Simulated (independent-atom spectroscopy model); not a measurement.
## Simulated characterisation of La₂Co₃

Density 7.707 g/cm³ (from a cell in the Crystallography Open Database); formula mass 455 g/mol; mass fractions La 61.1 %, Co 38.9 %.

**Photon attenuation.** Calculated by the mixture rule from the Elam, Ravel and Sieber tables (narrow beam).

```tsv
hν (keV)	μ/ρ (cm²/g)	half-value layer (mm)	photo (%)	coherent (%)	incoherent (%)
5.65	370.5	0.00243	99.0	1.0	0.0
10	191.8	0.00469	98.8	1.2	0.0
23	20.45	0.0440	95.2	4.4	0.5
43.6	13.80	0.0652	96.7	2.5	0.8
50	9.679	0.0929	95.9	2.9	1.2
59.54	6.111	0.147	94.6	3.5	1.9
122.1	0.9492	0.947	81.7	6.5	11.8
140.5	0.6775	1.33	76.8	7.1	16.1
300	0.1624	5.54	37.9	7.2	54.9
356	0.1312	6.85	29.5	6.4	64.0
```

**Photoelectron survey.** Peak areas are calculated for a homogeneous solid (computed cross sections, dipole angular factors, TPP-2M paths, tabulated binding energies of the elements, no chemical shifts). The TPP-2M gap parameter is set to 0, which shortens the paths if the solid is an insulator. At this photon energy non-dipole terms are ignored and TPP-2M is extrapolated. Listed are full shells bound by more than 14 eV, with kinetic energy above 150 eV and area above 1 % of the strongest (a doublet is listed only if both partners pass the cuts on binding and kinetic energy, and then whole if its stronger partner passes 1 %); Auger lines and the 2s levels of N, O and F are left out, and shallow levels are bands in real solids.

Conditions: photon energy 2984.3 eV, 54.7° between source and analyser.

```
binding energy (eV)  assignment  relative intensity
               16.8    La 5p3/2                 4.1
               19.3    La 5p1/2                 2.2
               34.3       La 5s                 2.3
               58.9    Co 3p3/2                10.1
               59.9    Co 3p1/2                 5.3
              101.0       Co 3s                10.4
              102.5    La 4d5/2                20.4
              105.3    La 4d3/2                14.5
              196.0    La 4p3/2                25.2
              205.8    La 4p1/2                13.2
              274.7       La 4s                11.6
              778.1    Co 2p3/2                69.9
              793.2    Co 2p1/2                36.6
              836.0    La 3d5/2               100.0
              853.0    La 3d3/2                70.3
              925.1       Co 2s                53.2
             1128.0    La 3p3/2                86.9
             1209.0    La 3p1/2                43.2
             1362.0       La 3s                30.3
```

**Electron mean free paths.** Calculated: TPP-2M for λ, Dirac partial waves of free atoms for elastic scattering, and the effective attenuation length L = λ(1 − 0.738 ω), ω being the single-scattering albedo. The TPP-2M gap parameter is set to 0, which shortens the paths if the solid is an insulator. Both formulas are extrapolated above 2 keV.

TPP-2M valence count per formula unit: 45; free-electron plasmon energy 25.2 eV.

```csv
energy (eV),inelastic λ (nm),elastic (nm),transport (nm),albedo,attenuation length (nm)
200,0.600,0.336,1.05,0.363,0.439
300,0.750,0.405,1.35,0.358,0.552
526,1.08,0.531,2.19,0.329,0.815
700,1.32,0.613,2.95,0.309,1.02
3000,4.03,1.37,18.6,0.178,3.50
5000,6.12,1.88,38.9,0.136,5.50
6230,7.34,2.17,54.3,0.119,6.70
8000,9.05,2.56,79.2,0.103,8.37
```
